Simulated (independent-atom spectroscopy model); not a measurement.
Simulated: angle-resolved photoelectron peak ratio of a uniform film on a substrate, with effective attenuation lengths from TPP-2M inelastic mean free paths (nominal band gaps) corrected for elastic scattering by the single-scattering albedo, Dirac-Hartree-Slater cross sections, magic-angle geometry in the dipole approximation. Angles are from the surface normal. Film MgO (3.29 g/cm³) on SiC (3.21 g/cm³), photon energy 5414.7 eV, peaks Mg 1s (film) and Si 1s (substrate).

Attenuation lengths: 7.42 nm for the film peak in the film, 6.57 nm for the substrate peak in the film and 5.94 nm in the substrate.

**Question.** The model is R = R∞·[1 − exp(−d/(L_f cos θ))]/exp(−d/(L_s cos θ)), with L_f and L_s the lengths of the film and substrate peaks in the film, and R∞ = 0.7133 the ratio of the two bulk signals. How thick is the film?

```
emission angle (°)  film/substrate ratio
                 0                 0.128
                10                 0.130
                20                 0.137
                30                 0.150
                40                 0.172
                45                 0.189
                50                 0.211
                55                 0.241
```

**Answer.** d = 1.2 nm. At normal emission 1 − exp(−d/L_f) = 0.149 and exp(−d/L_s) = 0.833, which gives R ≈ 0.128.
